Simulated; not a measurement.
AlGaAs2:
```yaml
crystal:
  lattice:
    - [4.01076, 0.00000, 0.00000]
    - [0.00000, 4.01076, 0.00000]
    - [0.00000, 0.00000, 5.65959]
  atoms:
    - { symbol: Ga, position: [0.00000, 0.00000, 0.00000] }
    - { symbol: As, position: [0.50000, 0.00000, 0.25024] }
    - { symbol: Al, position: [0.50000, 0.50000, 0.50000] }
    - { symbol: As, position: [0.00000, 0.50000, 0.74976] }
```

This is the PBEsol-relaxed structure. x, y and z are the axes in which the lattice vectors are written.

Question: All from plane-wave PAW PBEsol, unless another level is named. Predict the electron effective mass.

Answer: 0.069, 0.069, 0.11 mₑ (principal values).

Question: And the band gap?

Answer: 1.01 eV (direct).

Question: Predict the hole effective mass, band 2 of 2 at the edge.

Answer: 0.058 along x, 0.41 along z (mₑ).

Space group P-4m2. The start of the workflow was typed in or built on a structure type; neither database checked (COD, Materials Project) lists it. Whether it is the stable phase at ambient conditions was not checked. The PBEsol relaxation kept the symmetry of its start; whether a distortion lowers the energy is not shown. Spin–orbit coupling is left out wherever it is not named.

Potentials: the earlier of the program's two PAW sets. The files were generated under PBE; for other functionals the program regenerates the frozen cores, and for LDA and PBEsol the local potential too.
